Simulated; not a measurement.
**Property card for AgI**

AgI (rock salt, Fm-3m), a = 5.985 Å, b = 5.985 Å, c = 5.985 Å, α = 90.00°, β = 90.00°, γ = 90.00°; the cell used has 2 atoms.

Space group Fm-3m (No. 225), rock salt; conventional cell a = b = c = 5.9855 Å, α = β = γ = 90.00°.

Method: DFT-PBEsol with PAW potentials. Structure relaxed to zero pressure with the same functional. Other levels are named where they apply.

### Cell and energy

```json
{
  "volume_per_atom": "26.80 Å³",
  "density": "7.27 g/cm³",
  "Formation energy from the elements (no fitted shifts)": "-0.14 eV/atom"
}
```

### Electronic structure

```json
{
  "band_gap": "0.38 eV (indirect)",
  "valence_band_maximum": "at L",
  "conduction_band_minimum": "at X (3 equivalent valleys)",
  "smallest_direct_gap_on_the_standard_path": "2.47 eV",
  "electron_effective_mass": "0.21, 0.21, 0.44 mₑ (principal values)",
  "Electron effective mass with spin–orbit coupling": "0.21, 0.21, 0.44 mₑ (principal values)",
  "Hole effective mass with spin–orbit coupling": "0.24, 0.24, 0.92 mₑ (principal values)",
  "HSE06 gap on the PBEsol cell": "1.60 eV",
  "Gap with spin–orbit coupling": "0.14 eV"
}
```

### Mechanics

```json
{
 "Bulk modulus (Birch–Murnaghan fit)": "469 kbar",
 "Pressure derivative B′": "5.4",
 "Elastic constants (relaxed ions, GPa)": "C11 = 74.0, C12 = 33.5, C44 = 10.9",
 "mechanical_stability": "stable (all eigenvalues of C positive)",
 "hill_bulk_and_shear_moduli": "47.0 and 14.0 GPa",
 "Young's modulus": "38.2 GPa",
 "Poisson's ratio": "0.36",
 "debye_temperature_from_the_elastic_constants": "155 K"
}
```

### Dielectric response

```json
{
  "Electronic dielectric constant ε∞ (DFPT)": "8.28",
  "Born charges (a third of the trace)": "Ag +1.65, I -1.65 e"
}
```

This is a known high-pressure phase of the composition, computed here at zero pressure and temperature. Symmetry was held in the PBEsol relaxation; whether a distortion lowers the energy is not shown. No spin polarisation was allowed. The references are the lowest solids computed at this level, not always the standard phases. Scalar-relativistic: spin–orbit coupling is off unless named, which matters more the heavier the elements.

Potentials: the earlier of the program's two PAW sets. The files were generated under PBE; for other functionals the program regenerates the frozen cores, and for LDA and PBEsol the local potential too.
